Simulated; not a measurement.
MgCdS2:
```yaml
crystal:
  lattice:
    - [4.07500, 0.00000, 0.00000]
    - [-2.03750, 3.52905, 0.00000]
    - [0.00000, 0.00000, 6.57316]
  atoms:
    - { symbol: Cd, position: [0.33333, 0.66667, 0.00639] }
    - { symbol: S, position: [0.33333, 0.66667, 0.39031] }
    - { symbol: Mg, position: [0.66667, 0.33333, 0.50006] }
    - { symbol: S, position: [0.66667, 0.33333, 0.87324] }
```

Cartesian axes are those of the cell as given.

### Question
Give the high-frequency dielectric tensor and the Born effective charge tensors of the independent atoms from DFPT, PBEsol (plane waves, PAW).

### Answer

ε∞:
```
5.05  0.00  0.00
0.00  5.05  0.00
0.00  0.00  5.05
```
Z* of atom 1 (Cd), rows: field, columns: displacement, in e:
```
2.09  0.00  0.00
0.00  2.09  0.00
0.00  0.00  1.96
```
Z* of atom 2 (S), rows: field, columns: displacement, in e:
```
-1.86   0.00   0.00
 0.00  -1.86   0.00
 0.00   0.00  -2.05
```
Z* of atom 3 (Mg), rows: field, columns: displacement, in e:
```
1.85  0.00  0.00
0.00  1.85  0.00
0.00  0.00  2.13
```
Z* of atom 4 (S), rows: field, columns: displacement, in e:
```
-2.09   0.00   0.00
 0.00  -2.09   0.00
 0.00   0.00  -2.04
```

Space group P3m1. The start of the workflow was typed in or built on a structure type; neither database checked (COD, Materials Project) lists it. Whether it is the stable phase at ambient conditions was not checked. The PBEsol relaxation kept the symmetry of its start; its stability against distortions is not shown here. The volume moved by 22 % from the start of the relaxation. Scalar-relativistic: spin–orbit coupling is off unless named, which matters more the heavier the elements.

Potentials: the earlier of the program's two PAW sets. The files were generated under PBE; for other functionals the program regenerates the frozen cores, and for LDA and PBEsol the local potential too.
